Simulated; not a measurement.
A relaxed structure of Ge. Level of theory: PBE (plane waves to 420 eV, PAW, scalar-relativistic).

```
CELL_PARAMETERS angstrom
     -2.59465     2.59465     1.43396
      2.59465    -2.59465     1.43396
      2.59465     2.59465    -1.43396
ATOMIC_POSITIONS crystal
  Ge 0.75000 0.25000 0.50000
  Ge 0.00000 0.00000 0.00000
```

Find the space group and the Wyckoff positions (tolerance 0.01 Å).

Space group I4₁/amd, origin choice 1 (No. 141); a = b = 5.189 Å, c = 2.868 Å, α = β = γ = 90.00°

```json
[
 {"atom": "Ge", "site": "4a", "symmetry": "-4m2", "x": "0.0000", "y": "0.0000", "z": "0.0000"}
]
```

This is the AFLOW prototype A_tI4_141_a (A5, as in Sn).

Give the shortest distances between elements (the closest pairs, up to four, under 3.6 Å).

Ge–Ge 2.69 Å.

```json
{
  "volume_per_atom": "19.31 Å³",
  "density": "6.25 g/cm³",
  "band_gap": "zero (metallic)",
  "Density of states at the Fermi level": "about 0.42 states/eV/atom (0.05 eV Fermi–Dirac broadening, 18×18×18 k-mesh)"
}
```

No spin polarisation in the result.

The run could not lose the symmetry of its start.

It was reached from a disturbed copy of a P6/mmm (No. 191) cell (AFLOW prototype A_hP1_191_a (A_f, as in Sn)), against which it lies -0.01 eV/atom.

The relaxed structure has the type that Ge is known to take under pressure; here it was relaxed at zero pressure, from a generated start.
